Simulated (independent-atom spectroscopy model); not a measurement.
## X-ray reflectivity of SrTiO₃ / GaAs

Calculated: specular X-ray reflectivity by Parratt recursion with Névot-Croce roughness and Henke factors; no beam divergence or background; θ is the grazing angle of incidence, not 2θ. Photon energy 8047.8 eV; layers from the top.

| layer | density (g/cm³) | thickness (nm) | roughness of its top (nm) |
| --- | --- | --- | --- |
| SrTiO₃ | 4.96 | 9.56 | 0.42 |
| GaAs | 5.32 | substrate | 0.94 |

(θ (°), log₁₀ R): (0.100, -0.01), (0.150, -0.02), (0.200, -0.03), (0.250, -0.05), (0.300, -0.14), (0.350, -0.91), (0.400, -1.31), (0.450, -1.61), (0.500, -1.86), (0.550, -2.08), (0.600, -2.28), (0.650, -2.46), (0.700, -2.61), (0.750, -2.74), (0.800, -2.87), (0.850, -3.00), (0.900, -3.12), (0.950, -3.24), (1.000, -3.35), (1.050, -3.46), (1.100, -3.56), (1.150, -3.65), (1.200, -3.74), (1.250, -3.83), (1.300, -3.92), (1.350, -4.01), (1.400, -4.10), (1.450, -4.19), (1.500, -4.27), (1.550, -4.35), (1.600, -4.43), (1.650, -4.51), (1.700, -4.59), (1.750, -4.67), (1.800, -4.74), (1.850, -4.82), (1.900, -4.90), (1.950, -4.97), (2.000, -5.05), (2.050, -5.12)

The reflectivity stays below one half from 0.35° on. Away from its ends the grid shows no minima deeper than 0.02 in log₁₀ R, and log₁₀ R is -5.1 at 2.05°.
